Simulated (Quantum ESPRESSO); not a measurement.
## Li$_{3}$SbS$_{4}$: field gradients at the nuclei

```
CELL_PARAMETERS angstrom
     -2.81389     2.81389     5.47154
      2.81389    -2.81389     5.47154
      2.81389     2.81389    -5.47154
ATOMIC_POSITIONS crystal
  Li 0.50000 0.50000 0.00000
  Li 0.75000 0.25000 0.50000
  Li 0.25000 0.75000 0.50000
  Sb 0.00000 0.00000 0.00000
  S  0.63487 0.11461 0.00000
  S  0.88539 0.88539 0.52026
  S  0.11461 0.63487 0.00000
  S  0.36513 0.36513 0.47974
```
The geometry is a computed Materials Project entry, not a measured one. It is Li3SbS4 in I-42m; whether this form has been observed was not checked. Stability against distortions was not tested. Forces on the atoms reach 0.13 eV/Å at this level.

Principal values are ordered |Vxx| ≤ |Vyy| ≤ |Vzz|, η = (Vxx − Vyy)/Vzz, and C_Q = eQVzz/h is given by its size. Cores are frozen. Against all-electron runs on small test molecules, this scheme's |Vzz| missed by −3 % on S. Static lattice: thermal averaging is not included.

Quadrupole moments taken as inputs (sizes, barn, from the tables of PySCF and pymatgen): ⁷Li 0.0401, ¹²¹Sb 0.543, ³³S 0.0678.

### Question
What do the calculations give at each independent site (field gradients by PBE PAW (JTH datasets; density from pw.x of a modified build of Quantum ESPRESSO, gradients reconstructed from it by a script), 20 Ha, k-mesh 6×6×6 through Γ)?

### Answer
| site | site symmetry | Vzz (10²¹ V/m²) | η_Q | ∣C_Q∣ (MHz) |
|---|---|---|---|---|
| Li1 (atom 1) | -42m | under 0.2 | – | under 0.19 (⁷Li) |
| Li2 (atoms 2, 3) | -4 | under 0.2 | – | under 0.19 (⁷Li) |
| Sb (atom 4) | -42m | under 0.2 | – | under 2.6 (¹²¹Sb) |
| S (atoms 5, 6, 7, 8) | m | 20.00 | 0.05 | 32.8 (³³S) |
